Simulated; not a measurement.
MgAl₂C₂ in space group P-3m1 (No. 164; Mg on 1a, Al on 2d, C on 2d) at seven volumes, PBE in a plane-wave PAW code, shape and atoms relaxed at each. One row is withheld.

```json
[
 {"V (Å³/atom)": "10.556", "P (GPa)": "14.79"},
 {"V (Å³/atom)": "10.904", "P (GPa)": "9.12"},
 {"V (Å³/atom)": "11.252", "P (GPa)": "4.23"},
 {"V (Å³/atom)": "11.600", "P (GPa)": "0.03"},
 {"V (Å³/atom)": "11.948", "P (GPa)": "-3.59"},
 {"V (Å³/atom)": "12.296", "P (GPa)": "-6.68"},
 {"V (Å³/atom)": "12.644", "P (GPa)": "?"}
]
```

Task: Fit the shown pressures and predict the withheld one.

Result: P = (3/2)B₀(x^(7/2) − x^(5/2))[1 + (3/4)(B′ − 4)(x − 1)] with x = (V₀/V)^(2/3). Least squares on the six rows gives V₀ = 11.603 Å³/atom, B₀ = 129 GPa, B′ = 4.00. At V = 12.644, x = 0.9443 and P = -9.33 GPa. The run itself gave -9.33 GPa.

The first step of the workflow began from a Materials Project structure, measured or hypothetical; the Crystallography Open Database copy checked does not list it. Whether it is the stable phase at ambient conditions was not checked. The PBE relaxation kept the symmetry of its start; its stability against distortions is not shown here.

Potentials: the later of the program's two PAW sets.
